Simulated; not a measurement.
A run. Input:

Input:
```yaml
crystal:
  lattice:
    - [5.3953862595, -2.8018958517, 0.0]
    - [5.3953862595, 2.8018958517, 0.0]
    - [0.0, 0.0, 5.6051098342]
  atoms:
    - { symbol: Co, position: [0.6169301347, 0.6169301347, 0.0] }
    - { symbol: Co, position: [0.3830698653, 0.3830698653, 0.0] }
    - { symbol: Co, position: [0.8830698653, 0.8830698653, 0.5] }
    - { symbol: Co, position: [0.1169301347, 0.1169301347, 0.5] }
    - { symbol: Ge, position: [0.6583104021, 0.3416895979, 0.6583333871] }
    - { symbol: Ge, position: [0.3416895979, 0.6583104021, 0.3416666129] }
    - { symbol: Ge, position: [0.8416895979, 0.158310402, 0.1583333871] }
    - { symbol: Ge, position: [0.1583104021, 0.8416895979, 0.8416666129] }
    - { symbol: Ge, position: [0.9982171835, 0.5017828165, 0.75] }
    - { symbol: Ge, position: [0.0017828165, 0.4982171835, 0.25] }
    - { symbol: Ge, position: [0.5017828165, 0.9982171835, 0.25] }
    - { symbol: Ge, position: [0.4982171835, 0.0017828165, 0.75] }
kpoints:
  mp_grid: { grid: [8, 8, 8] }
hamiltonian:
  xc: r2scan
  pseudopotentials: { kind: paw }
scf:
  occupations: { method: gaussian, width: 0.05 }
relax:
  f_tol: 0.01
  max_steps: 60
  cell: { stress_tol: 0.015 }
output: { eigenvalues: true }
```

Output (shortened):

```
Pseudopotential: Co, paw, valence charge 17
Pseudopotential: Ge, paw, valence charge 14
Functional definition: r2SCAN
Crystal: 12 atoms, lattice volume = 169.468 Å³
Basis set: ecut = 500 eV, 4313 PW (Γ), exchange–correlation on 180×180×180 points (64 copies of the dense FFT grid, shifted against one another)
Bands: 108, of which v1, the nominal top of the filled ones, is band 90 counted from 1 (89 counted from 0)
Symmetry: 8 space group operations
Space group: Cmce (ITA 64), of the structure as read, at distance tolerance 5.5e-5 Å
k-points: 105 of 512
SCF iter   1: F=—  HF=-54949.305694 eV  |F-HF|=—  |Δ(HF+E_count)|=         —  Δρ=2.10e-2  dr2=5.16e-1  dr2_τ=1.77e-1  ethr=1.77e-3  ⟨swp⟩=5.5  Hψ=38276  notcnv=0  defer=456
preconditioner: auto → Kerker (q_TF=auto, 2.756 Å⁻¹)
SCF iter   2: F=—  HF=-54949.630175 eV  |F-HF|=—  |Δ(HF+E_count)|=   3.24e-1  Δρ=1.91e-2  dr2=3.85e-1  dr2_τ=2.36e-3  ethr=2.87e-4  ⟨swp⟩=2.7  Hψ=18392  notcnv=0  defer=1161
SCF iter   3: F=—  HF=-54949.597512 eV  |F-HF|=—  |Δ(HF+E_count)|=   3.27e-2  Δρ=9.11e-3  dr2=1.06e-1  dr2_τ=6.46e-4  ethr=2.14e-4  ⟨swp⟩=2.0  Hψ=13303  notcnv=0  defer=1161
SCF iter   4: F=—  HF=-54949.593069 eV  |F-HF|=—  |Δ(HF+E_count)|=   4.44e-3  Δρ=2.30e-3  dr2=5.92e-3  dr2_τ=4.02e-4  ethr=5.87e-5  ⟨swp⟩=2.0  Hψ=12541  notcnv=0  defer=1161
SCF iter   5: F=—  HF=-54949.594952 eV  |F-HF|=—  |Δ(HF+E_count)|=   1.88e-3  Δρ=1.99e-3  dr2=4.22e-3  dr2_τ=5.52e-5  ethr=3.29e-6  ⟨swp⟩=2.0  Hψ=12898  notcnv=0  defer=1161
SCF iter   6: F=—  HF=-54949.595329 eV  |F-HF|=—  |Δ(HF+E_count)|=   3.77e-4  Δρ=6.23e-4  dr2=6.42e-4  dr2_τ=1.76e-5  ethr=2.35e-6  ⟨swp⟩=2.0  Hψ=12470  notcnv=0  defer=1161
SCF iter   7: F=—  HF=-54949.595388 eV  |F-HF|=—  |Δ(HF+E_count)|=   5.83e-5  Δρ=4.62e-4  dr2=3.14e-4  dr2_τ=6.55e-6  ethr=3.56e-7  ⟨swp⟩=1.0  Hψ=11153  notcnv=0  defer=1161
SCF iter   8: F=—  HF=-54949.595396 eV  |F-HF|=—  |Δ(HF+E_count)|=   7.92e-6  Δρ=6.66e-5  dr2=9.16e-6  dr2_τ=3.75e-7  ethr=1.74e-7  ⟨swp⟩=2.0  Hψ=12131  notcnv=0  defer=1161
SCF iter  11: F=-54949.595267 eV  HF=-54949.595267 eV  |F-HF|=2.73e-9  |Δ(HF+E_count)|=   1.06e-8  Δρ=2.11e-6  dr2=7.67e-9  dr2_τ=1.55e-10  ethr=5.56e-11  ⟨swp⟩=8.6  Hψ=44289  notcnv=0
SCF 1 converged in 11 iterations: F = -54949.595267 eV  dr2 = 7.67e-9
relax step   1: F+E_penalty+E_count = -54949.59526693 eV  Δ(F+E_penalty+E_count) = +0.000e0 eV  max|allowed force component| = 5.213e-3 eV/Å  Δτ_max = 0.0000 Å  P = +0.005 GPa  Ω = 169.468 Å³  (11 SCF iters, dr2 threshold 1.00e-7 eV, accepted)
Crystal: 12 atoms, lattice volume = 169.478 Å³
iter 1 solved again at ethr=2.47e-9 eV; its pass at ethr=3.10e-3 eV (dr2=4.44e-6 eV) is discarded
SCF iter   1: F=—  HF=-54949.595269 eV  |F-HF|=—  |Δ(HF+E_count)|=         —  Δρ=8.22e-5  dr2=5.97e-6  dr2_τ=4.99e-5  ethr=2.47e-9  ⟨swp⟩=3.0  Hψ=43987  notcnv=0
preconditioner: auto → Kerker (q_TF=auto, 2.756 Å⁻¹)
SCF iter   2: F=—  HF=-54949.595299 eV  |F-HF|=—  |Δ(HF+E_count)|=   3.07e-5  Δρ=6.21e-5  dr2=3.97e-6  dr2_τ=5.31e-8  ethr=2.47e-9  ⟨swp⟩=2.6  Hψ=20920  notcnv=0
SCF iter   3: F=—  HF=-54949.595300 eV  |F-HF|=—  |Δ(HF+E_count)|=   2.74e-7  Δρ=6.15e-5  dr2=4.37e-6  dr2_τ=2.56e-8  ethr=2.20e-9  ⟨swp⟩=2.0  Hψ=13674  notcnv=0
SCF iter   4: F=—  HF=-54949.595299 eV  |F-HF|=—  |Δ(HF+E_count)|=   2.04e-7  Δρ=1.20e-5  dr2=1.90e-7  dr2_τ=3.90e-9  ethr=2.20e-9  ⟨swp⟩=2.0  Hψ=12854  notcnv=0
SCF iter   5: F=—  HF=-54949.595300 eV  |F-HF|=—  |Δ(HF+E_count)|=   5.14e-8  Δρ=5.67e-6  dr2=3.99e-8  dr2_τ=3.70e-9  ethr=1.06e-10  ⟨swp⟩=2.0  Hψ=14794  notcnv=0
SCF iter   6: F=-54949.595300 eV  HF=-54949.595300 eV  |F-HF|=1.75e-9  |Δ(HF+E_count)|=   1.10e-8  Δρ=1.73e-6  dr2=3.45e-9  dr2_τ=1.11e-10  ethr=8.54e-12  ⟨swp⟩=4.3  Hψ=34925  notcnv=0
SCF 2 converged in 6 iterations: F = -54949.595300 eV  dr2 = 3.45e-9
relax step   2: F+E_penalty+E_count = -54949.59529952 eV  Δ(F+E_penalty+E_count) = -3.259e-5 eV  max|allowed force component| = 3.641e-3 eV/Å  Δτ_max = 0.0004 Å  P = -0.001 GPa  Ω = 169.478 Å³  energy of the carried Pulay correction = -4.087e-6 eV  (6 SCF …
Crystal: 12 atoms, lattice volume = 169.478 Å³
iter 1 solved again at ethr=7.18e-8 eV; its pass at ethr=3.10e-3 eV (dr2=1.29e-4 eV) is discarded
SCF iter   1: F=—  HF=-54949.595439 eV  |F-HF|=—  |Δ(HF+E_count)|=         —  Δρ=8.37e-6  dr2=6.27e-9  dr2_τ=1.49e-9  ethr=7.18e-8  ⟨swp⟩=4.6  Hψ=70915  notcnv=0
preconditioner: auto → Kerker (q_TF=auto, 2.756 Å⁻¹)
SCF iter   2: F=—  HF=-54949.595312 eV  |F-HF|=—  |Δ(HF+E_count)|=   1.27e-4  Δρ=4.29e-6  dr2=2.34e-9  dr2_τ=5.40e-9  ethr=3.49e-12  ⟨swp⟩=3.0  Hψ=26173  notcnv=0
SCF iter   3: F=—  HF=-54949.595312 eV  |F-HF|=—  |Δ(HF+E_count)|=   2.28e-7  Δρ=3.49e-6  dr2=1.44e-8  dr2_τ=1.83e-10  ethr=1.30e-12  ⟨swp⟩=2.0  Hψ=20820  notcnv=0  recentre
SCF iter   4: F=—  HF=-54949.595312 eV  |F-HF|=—  |Δ(HF+E_count)|=   2.92e-9  Δρ=7.24e-7  dr2=2.28e-10  dr2_τ=1.51e-10  ethr=1.30e-12  ⟨swp⟩=2.0  Hψ=20810  notcnv=0
SCF iter   5: F=—  HF=-54949.595312 eV  |F-HF|=—  |Δ(HF+E_count)|=   5.16e-9  Δρ=5.54e-7  dr2=3.73e-10  dr2_τ=1.29e-11  ethr=1.00e-12  ⟨swp⟩=1.0  Hψ=11340  notcnv=0
SCF iter   6: F=—  HF=-54949.595312 eV  |F-HF|=—  |Δ(HF+E_count)|=  3.20e-10  Δρ=9.95e-8  dr2=1.14e-11  dr2_τ=9.91e-13  ethr=1.00e-12  ⟨swp⟩=1.0  Hψ=11340  notcnv=0
SCF iter   7: F=-54949.595312 eV  HF=-54949.595312 eV  |F-HF|=7.28e-12  |Δ(HF+E_count)|=  2.91e-11  Δρ=9.15e-8  dr2=8.82e-12  dr2_τ=2.06e-13  ethr=1.00e-12  ⟨swp⟩=5.0  Hψ=43329  notcnv=0
SCF 3 converged in 7 iterations: F = -54949.595312 eV  dr2 = 8.82e-12
relax step   3: F+E_penalty+E_count = -54949.59531201 eV  Δ(F+E_penalty+E_count) = -1.249e-5 eV  max|allowed force component| = 3.642e-3 eV/Å  Δτ_max = 0.0000 Å  P = -0.001 GPa  Ω = 169.478 Å³  stress off target by 7.75e-3 GPa  SCF on the basis re-selected at …
basis re-selected at this cell: Δ(F+E_penalty+E_count) = -1.249e-5 eV, ΔP = +0.000 GPa vs the last step
the relaxation is at rest under the 8 symmetry operations that the run kept from its start: a minimum is not shown …
SCF converged after 7 iterations
Free energy (F): -54949.595312 eV
Harris-Foulkes:  -54949.595312 eV  (|F-HF|=7.28e-12)
Internal energy: -54949.588699 eV  (E = F + TS)
E sigma→0 (E₀):  -54949.592006 eV
Entropy (-TS):   -0.006613 eV (-0.551 meV/atom)
Fermi energy:    14.717767 eV
--- Per-component energies (eV) ---
  E_band       = -1870.878761
  E_kinetic    = 2731.546917
  E_local      = -29571.607651  (includes V_loc(G=0)·N_el)
  E_nonlocal   = 5198.704435
  E_hartree    = 12907.742463
  E_xc         = -1191.632661
  E_vxc        = -1476.906769  (∫ρ·V_xc dr)
  E_paw        = -22381.100187  (= ΣΔE_a)
  E_vpaw       = -4658.822583  (= ΣTr[D̂ρ^β])
  E_aug_tail   = 0.000280  (compensation charges beyond the density's cutoff)
  E_vtau       = 90.722100  (kinetic-family band-sum trace: ∫τ·v_τ [+ j·A + Jᵃ·Aᵃ] dr)
  E_ewald      = -22633.375345
  E_core_change = -9.866951  (= ΣΔE_core)
  E_smearing   = -0.006613  (= −TS)
  E_closure    =  0.000000  (closes the sum)
  Σ components = -54949.595312   (vs F -54949.595312, Δ=0.00e0)
  [band-id]    e_kinetic+e_local+e_nonlocal+2·e_hartree+e_vxc+e_vpaw+e_augmentation_tail+e_vtau = -1870.878344   (vs E_band -1870.878761, Δ=4.17e-4)
--- Forces (eV/Å), atoms counted from 1 ---
  atom   1  Co     0.00100589     0.00000000     0.00000000
  atom   2  Co    -0.00100589     0.00000000     0.00000000
  atom   3  Co    -0.00100589     0.00000000     0.00000000
  atom   4  Co     0.00100589     0.00000000     0.00000000
  atom   5  Ge     0.00000000    -0.00364243    -0.00101364
  atom   6  Ge     0.00000000     0.00364243     0.00101364
  atom   7  Ge     0.00000000     0.00364243    -0.00101364
  atom   8  Ge     0.00000000    -0.00364243     0.00101364
  atom   9  Ge     0.00000000     0.00080113     0.00000000
  atom  10  Ge     0.00000000    -0.00080113     0.00000000
  atom  11  Ge     0.00000000    -0.00080113     0.00000000
  atom  12  Ge     0.00000000     0.00080113     0.00000000
  max |Σ_I F_I| component: 5.42e-18 eV/Å
--- Stress (GPa, compression-positive) ---
        0.007753       0.000000       0.000000
        0.000000      -0.006419       0.000000
        0.000000       0.000000      -0.005481
  P = ⅓ Tr σ = -0.0014 GPa (-0.014 kbar)
--- Band table (eV; the first three rows and the last of 105) ---
  k-point 0: bands = ["-83.3922", "-83.3922", "-83.3843", "-83.3843", "-45.3109", "-45.3103", "-45.2595", "-45.2595", "-45.2520", "-45.2515", "-45.2512", "-45.2510", "-45.2434", "-45.2433", "-45.2299", "-45.2297", "-10.6535", "-10.6201", "-10.6026", …
  k-point 1: bands = ["-83.3922", "-83.3922", "-83.3843", "-83.3843", "-45.3109", "-45.3104", "-45.2595", "-45.2594", "-45.2519", "-45.2515", "-45.2512", "-45.2510", "-45.2434", "-45.2433", "-45.2299", "-45.2297", "-10.6490", "-10.6181", "-10.6037", …
  k-point 2: bands = ["-83.3922", "-83.3922", "-83.3843", "-83.3843", "-45.3108", "-45.3104", "-45.2595", "-45.2594", "-45.2519", "-45.2516", "-45.2512", "-45.2510", "-45.2434", "-45.2433", "-45.2299", "-45.2297", "-10.6379", "-10.6115", "-10.6069", …
  k-point 104: bands = ["-83.3922", "-83.3922", "-83.3843", "-83.3843", "-45.3103", "-45.3103", "-45.2596", "-45.2596", "-45.2518", "-45.2518", "-45.2510", "-45.2510", "-45.2433", "-45.2433", "-45.2301", "-45.2301", "-10.6125", "-10.6125", "-10.5919", …
--- Relaxed structure (2 steps of the walk, 2 accepted, 1 SCFs on fresh bases) ---
  F+E_penalty+E_count = -54949.59531201 eV   max|allowed force component| = 3.642e-3 eV/Å   (the final SCF, on the basis selected at the relaxed cell)
  cell:  # Å, volume = 169.4777 Å³
    - [5.397705059673424, -2.800906438178068, 0.0]
    - [5.397705059673424, 2.800906438178068, 0.0]
    - [0.0, 0.0, 5.604988303679751]
  atoms:
    - { symbol: Co, position: [0.6169331644787476, 0.6169331644787476, 0.0] }
    - { symbol: Co, position: [0.38306683552125237, 0.38306683552125237, 0.0] }
    - { symbol: Co, position: [0.8830668355212522, 0.8830668355212522, 0.49999999999999994] }
    - { symbol: Co, position: [0.11693316447874763, 0.11693316447874766, 0.49999999999999994] }
    - { symbol: Ge, position: [0.6583527314994018, 0.3416472685005982, 0.658381454777775] }
    - { symbol: Ge, position: [0.3416472685005982, 0.6583527314994018, 0.3416185452222248] }
    - { symbol: Ge, position: [0.8416472685005982, 0.1583527314994017, 0.1583814547777751] }
    - { symbol: Ge, position: [0.15835273149940177, 0.8416472685005982, 0.8416185452222248] }
    - { symbol: Ge, position: [0.9981997834870853, 0.5018002165129147, 0.7499999999999999] }
    - { symbol: Ge, position: [0.0018002165129147318, 0.4981997834870852, 0.24999999999999997] }
    - { symbol: Ge, position: [0.5018002165129147, 0.9981997834870853, 0.24999999999999997] }
    - { symbol: Ge, position: [0.4981997834870852, 0.0018002165129147318, 0.7499999999999999] }
```

Cost: very roughly 14 core-minutes on shared cores.

The workflow started from a Materials Project entry (that database holds measured and hypothetical structures alike); the Crystallography Open Database copy checked does not list it. Its standing as an ambient phase is unchecked. Symmetry was held in the r²SCAN relaxation; whether a distortion lowers the energy is not shown. The run is not spin-polarised. Scalar-relativistic: spin–orbit coupling is off unless named, which matters more the heavier the elements.

Potentials: the later of the program's two PAW sets.

The program is a plane-wave DFT code.
